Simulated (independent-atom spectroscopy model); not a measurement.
## CeP₅: ion backscattering

Material: CeP₅, density 3.877 g/cm³ (from a cell in the Crystallography Open Database). Calculated for a thin film: kinematic factor at the mean atomic weight, Rutherford cross section in the laboratory frame with L'Ecuyer screening, area = atoms × cross section. Energy loss, isotope splitting and nuclear resonances are left out, resolution is ideal, and atoms about as light as the ion give no peak.

Conditions: 2 MeV ⁷Li ions, scattering angle 150°.

```
energy (keV)  assignment  relative intensity  kinematic factor  cross section (b/sr)
         845           P                31.1            0.4227                 0.685
        1659          Ce               100.0            0.8294                  11.0
```

Task: How do the shares of the listed intensity compare with the atomic fractions?

Result: Ce: 76.3 % of the intensity, 16.7 % of the atoms; P: 23.7 % of the intensity, 83.3 % of the atoms. The Rutherford cross section grows roughly as Z².
